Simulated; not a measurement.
GdMg₃:
```xyz
4
Lattice="0.0000 3.6677 3.6677 3.6677 0.0000 3.6677 3.6677 3.6677 0.0000" Properties=species:S:1:pos:R:3 pbc="T T T"
Gd     0.0000     0.0000     0.0000
Mg     3.6677     3.6677     3.6677
Mg     1.8339     1.8339     1.8339
Mg     5.5016     5.5016     5.5016
```
Starting moments (μB, in the order of the atoms Gd Mg Mg Mg): 7.6 0.0 0.0 0.0.

Relaxed with r²SCAN. Special points in fractions of this cell's reciprocal vectors: Γ (0.000, 0.000, 0.000); X (0.500, 0.000, 0.500); U (0.625, 0.250, 0.625); K (0.375, 0.375, 0.750); L (0.500, 0.500, 0.500); W (0.500, 0.250, 0.750).

Question: List the band energies nearest the Fermi level at these points for r²SCAN (plane waves, PAW).

Answer: In eV from the Fermi level; about four levels below and three above (degenerate sets whole), none deeper than 8.9 eV; points with the same levels are listed once.

| k | below | above |
|---|---|---|
| Γ ↑ | -5.83 -5.83 -5.83 -0.99 -0.99 -0.99 | 0.61 0.61 2.18 2.18 2.18 |
| X ↑ | -2.38 -0.75 -0.75 -0.11 | 1.39 1.39 1.61 |
| U ↑ | -3.29 -3.28 -1.04 -0.84 | 0.94 1.40 1.56 |
| L ↑ | -4.52 -4.24 -1.11 -1.11 | 0.77 1.28 1.28 |
| W ↑ | -3.39 -3.10 -3.10 -2.49 | 0.59 0.59 1.03 |
| Γ ↓ | -6.50 -0.39 -0.39 -0.39 | 1.04 1.07 1.07 1.07 |
| X ↓ | -3.25 -1.96 -0.62 -0.62 | 0.61 1.24 1.29 |
| U ↓ | -3.05 -2.94 -0.63 -0.53 | 1.18 1.29 1.30 |
| L ↓ | -4.18 -4.13 -0.70 -0.70 | 0.89 1.08 1.08 |
| W ↓ | -3.34 -2.84 -2.84 -2.07 | 0.92 0.92 1.29 |

Space group Fm-3m. The workflow started from an entry of the Crystallography Open Database (COD). Its standing as an ambient phase is unchecked. The cell was relaxed with r²SCAN under the symmetry of its start; its stability against distortions is not shown here. Magnetic state: ferromagnetic, the only order run, not a proven ground state. The cell computed holds one magnetic atom, so no antiferromagnetic order was within reach. The 4f shell is in the valence, and the state reached may lie above the lowest one. Other orbital occupations within this spin state were not tried. No Hubbard U is applied. Spin–orbit coupling is left out wherever it is not named.

Potentials: the later of the program's two PAW sets.
